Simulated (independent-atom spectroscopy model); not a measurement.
Simulated for a thin foil from relativistic binary-encounter-Bethe cross sections with tabulated yields, Coster-Kronig feeding and branching; no absorption or detector response. Only a fixed set of main lines is modelled (Kα, Kβ; from Sc Lℓ, Lη, Lα, Lβ1-4,6,15, Lγ1-3; from Gd Mα and Mβ, which are rough), and Siegbahn partners within 80 eV are merged at their weighted mean. Lines under 0.5 % are left out. Conditions: 120 keV beam, spectrum up to 40 keV.

Question: Every element of the compound shows at least one peak. Which elements are present, and in what ratio?

```csv
energy (keV),relative intensity
0.525,100.0
1.686,1.3
1.909,51.2
1.922,32.6
1.977,15.6
1.996,13.9
2.068,2.1
3.954,2.2
4.331,0.69
4.465,55.8
4.827,24.8
4.897,9.7
5.157,8.8
5.531,4.0
5.804,2.2
7.822,1.4
8.904,28.7
10.176,1.7
10.354,11.5
10.511,2.0
10.596,5.2
12.096,2.2
12.466,0.95
14.933,15.6
16.734,2.5
31.817,3.0
32.194,5.5
36.353,1.6
```

In this model the signal per atom, relative to the largest, is 0.326 for the peak at 0.525, 0.638 for the peak at 1.922, 1.00 for the peak at 1.909, 0.546 for the peak at 4.465.

Answer: Ba₂YOsO₆. Assignments: 0.525 O Kα1,2, 1.686 Y Lℓ, 1.909 Os Mα1,2, 1.922 Y Lα1,2, 1.977 Os Mβ, 1.996 Y Lβ1, 2.068 Y Lβ3,4, 3.954 Ba Lℓ, 4.331 Ba Lη, 4.465 Ba Lα1,2, 4.827 Ba Lβ1, 4.897 Ba Lβ3,4, 5.157 Ba Lβ2,15, 5.531 Ba Lγ1, 5.804 Ba Lγ2,3, 7.822 Os Lℓ, 8.904 Os Lα1,2, 10.176 Os Lβ4, 10.354 Os Lβ1, 10.511 Os Lβ3, 10.596 Os Lβ2,15, 12.096 Os Lγ1, 12.466 Os Lγ2,3, 14.933 Y Kα1,2, 16.734 Y Kβ1,3, 31.817 Ba Kα2, 32.194 Ba Kα1, 36.353 Ba Kβ1,3. Intensity over signal per atom gives O 100.0/0.326 ≈ 310, Y 32.6/0.638 ≈ 51, Os 51.2/1.00 ≈ 51, Ba 55.8/0.546 ≈ 100, in the ratio 6 : 1 : 1 : 2.
